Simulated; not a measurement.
Input, command and steps of a relaxation.

```yaml
crystal:
  lattice:
    - [-1.3363724978, -2.314665064, 0.0]
    - [0.0, 0.0, 4.2787385022]
    - [-4.0091174933, 2.314665064, 0.0]
  atoms:
    - { symbol: Be, position: [0.0, 0.75, 0.6666666667] }
    - { symbol: Ca, position: [0.5, 0.75, 0.1666666667] }
    - { symbol: Be, position: [0.0, 0.25, 0.3333333333] }
    - { symbol: Be, position: [0.5, 0.25, 0.8333333333] }
basis:
  ecutwfc: 420
kpoints:
  mp_grid: { grid: [14, 8, 8] }
hamiltonian:
  xc: pbe
scf:
  occupations: { method: gaussian, width: 0.1 }
output:
  forces: true
  stress: true
  eigenvalues: true
relax:
  adjacent_minimum: "off"
  f_tol: 0.015
  max_steps: 60
  cell: { stress_tol: 0.15 }
```

```bash
dft run input.yaml --threads 1 --pin off --max-ram 2560MiB --backend cpu --events-out ev --progress --plain --runs-dir out
```

These are results of DFT PBE, scalar-relativistic, plane waves, PAW, not measurements.

Of 21 frames 10 are shown, positions in Å and forces in eV/Å; the SCF threshold varies from step to step. Steps run on the plane waves of an earlier cell, with a Pulay correction in the pressure. The basis is chosen afresh for the last frame, the zero of the energies, and at times for earlier ones too; energy and pressure step there, also at an unchanged geometry. Here that happened at step 12 (-3 meV/atom, 0.2 GPa); the frames before carry an error of that size.

```xyz
4
Lattice="-1.3364 -2.3147 0.0000 0.0000 0.0000 4.2787 -4.0091 2.3147 0.0000" Properties=species:S:1:pos:R:3:forces:R:3 pbc="T T T" step=1 free_energy_over_end_meV_per_atom=438.98 pressure_GPa=6.38
Be   -2.6727    1.5431    3.2091    0.4476   -0.2584    0.0000
Ca   -1.3364   -0.7716    3.2091   -0.3772    0.2178    0.0000
Be   -1.3364    0.7716    1.0697   -1.1136    0.6429    0.0000
Be   -4.0091    0.7716    1.0697    1.0433   -0.6023    0.0000
4
Lattice="-1.3655 -2.3651 0.0000 0.0000 0.0000 4.2408 -4.2167 2.4345 0.0000" Properties=species:S:1:pos:R:3:forces:R:3 pbc="T T T" step=3 free_energy_over_end_meV_per_atom=203.00 pressure_GPa=1.70
Be   -2.7230    1.5721    3.1806   -0.2673    0.1543    0.0000
Ca   -1.4001   -0.7684    3.1806    0.4289   -0.2476    0.0000
Be   -1.7632    1.0180    1.0602   -0.3436    0.1984    0.0000
Be   -3.9127    0.6822    1.0602    0.1819   -0.1050    0.0000
4
Lattice="-1.4380 -2.4906 0.0000 0.0000 0.0000 3.8182 -4.5893 2.6496 0.0000" Properties=species:S:1:pos:R:3:forces:R:3 pbc="T T T" step=5 free_energy_over_end_meV_per_atom=36.94 pressure_GPa=2.34
Be   -2.9371    1.6957    2.8637   -0.3237    0.1869    0.0000
Ca   -1.4856   -0.8027    2.8637    0.0479   -0.0277    0.0000
Be   -2.1038    1.2146    0.9546    0.3267   -0.1886    0.0000
Be   -4.0900    0.7010    0.9546   -0.0508    0.0293    0.0000
4
Lattice="-1.4632 -2.5343 0.0000 0.0000 0.0000 3.6981 -4.8595 2.8056 0.0000" Properties=species:S:1:pos:R:3:forces:R:3 pbc="T T T" step=8 free_energy_over_end_meV_per_atom=11.05 pressure_GPa=-0.04
Be   -3.1774    1.8345    2.7736   -0.0156    0.0090    0.0000
Ca   -1.5551   -0.7917    2.7736    0.0143   -0.0083    0.0000
Be   -2.2112    1.2766    0.9245    0.0281   -0.0162    0.0000
Be   -4.2384    0.7575    0.9245   -0.0268    0.0155    0.0000
4
Lattice="-1.4321 -2.4804 0.0000 0.0000 0.0000 3.6761 -4.9301 2.8464 0.0000" Properties=species:S:1:pos:R:3:forces:R:3 pbc="T T T" step=10 free_energy_over_end_meV_per_atom=9.75 pressure_GPa=0.01
Be   -3.2325    1.8663    2.7571   -0.0012    0.0007    0.0000
Ca   -1.5312   -0.7696    2.7571   -0.0150    0.0086    0.0000
Be   -2.2384    1.2923    0.9190    0.0181   -0.0104    0.0000
Be   -4.2901    0.8232    0.9190   -0.0020    0.0011    0.0000
4
Lattice="-1.4286 -2.4743 0.0000 0.0000 0.0000 3.6754 -4.9396 2.8519 0.0000" Properties=species:S:1:pos:R:3:forces:R:3 pbc="T T T" step=12 free_energy_over_end_meV_per_atom=6.98 pressure_GPa=0.19
Be   -3.2393    1.8702    2.7566   -0.0013    0.0007    0.0000
Ca   -1.5327   -0.7646    2.7566    0.0054   -0.0031    0.0000
Be   -2.2404    1.2935    0.9189   -0.0010    0.0006    0.0000
Be   -4.2953    0.8303    0.9189   -0.0031    0.0018    0.0000
4
Lattice="-1.3629 -2.3606 0.0000 0.0000 0.0000 3.6252 -5.1792 2.9902 0.0000" Properties=species:S:1:pos:R:3:forces:R:3 pbc="T T T" step=14 free_energy_over_end_meV_per_atom=3.23 pressure_GPa=-0.60
Be   -3.4231    1.9763    2.7189    0.0139   -0.0080    0.0000
Ca   -1.4999   -0.7077    2.7189    0.0477   -0.0276    0.0000
Be   -2.3357    1.3485    0.9063   -0.0200    0.0115    0.0000
Be   -4.4626    1.0028    0.9063   -0.0416    0.0240    0.0000
4
Lattice="-1.3252 -2.2954 0.0000 0.0000 0.0000 3.6624 -5.1362 2.9654 0.0000" Properties=species:S:1:pos:R:3:forces:R:3 pbc="T T T" step=17 free_energy_over_end_meV_per_atom=0.21 pressure_GPa=-0.18
Be   -3.3897    1.9570    2.7468    0.0433   -0.0250    0.0000
Ca   -1.4458   -0.6955    2.7468   -0.0291    0.0168    0.0000
Be   -2.3120    1.3348    0.9156   -0.0287    0.0166    0.0000
Be   -4.4501    1.0390    0.9156    0.0146   -0.0084    0.0000
4
Lattice="-1.3360 -2.3141 0.0000 0.0000 0.0000 3.6613 -5.1071 2.9486 0.0000" Properties=species:S:1:pos:R:3:forces:R:3 pbc="T T T" step=19 free_energy_over_end_meV_per_atom=0.10 pressure_GPa=-0.10
Be   -3.3647    1.9426    2.7460    0.0160   -0.0092    0.0000
Ca   -1.4545   -0.7029    2.7460   -0.0129    0.0075    0.0000
Be   -2.2972    1.3263    0.9153   -0.0415    0.0239    0.0000
Be   -4.4337    1.0171    0.9153    0.0385   -0.0222    0.0000
4
Lattice="-1.3303 -2.3042 0.0000 0.0000 0.0000 3.6621 -5.1158 2.9536 0.0000" Properties=species:S:1:pos:R:3:forces:R:3 pbc="T T T" step=21 free_energy_over_end_meV_per_atom=0.00 pressure_GPa=0.01
Be   -3.3670    1.9439    2.7465   -0.0008    0.0005    0.0000
Ca   -1.4540   -0.6966    2.7465   -0.0014    0.0008    0.0000
Be   -2.3051    1.3309    0.9155    0.0026   -0.0015    0.0000
Be   -4.4358    1.0249    0.9155   -0.0004    0.0002    0.0000
```

Time: 4.1 min on 1 thread of Intel(R) Xeon(R) Platinum 8488C (Sapphire Rapids), on a shared host, peak memory 0.54 GiB.